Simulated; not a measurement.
BaTiO$_{3}$ (cubic perovskite) was relaxed and computed twice (plane waves, PAW), once with HSE06 and once with PBE.

```tsv
	run 1	run 2
cell	a = b = c = 4.019 Å, α = β = γ = 90.00°	a = b = c = 3.977 Å, α = β = γ = 90.00°
gap (eV)	1.78	3.25
B₀ by P(V) fit (GPa)	163	186
```

Question: Which run used which functional?

Answer: Run 1 is PBE, run 2 is HSE06.

Not the usual ambient phase: BaTiO3, cubic perovskite. All cells were relaxed under the symmetry of their starts (and spin orders); stability against distortions was not tested throughout. Rows with no word on spin ran without spin polarisation. Spin–orbit coupling is left out wherever it is not named.

Potentials: the later of the program's two PAW sets.

The program is a plane-wave DFT code.
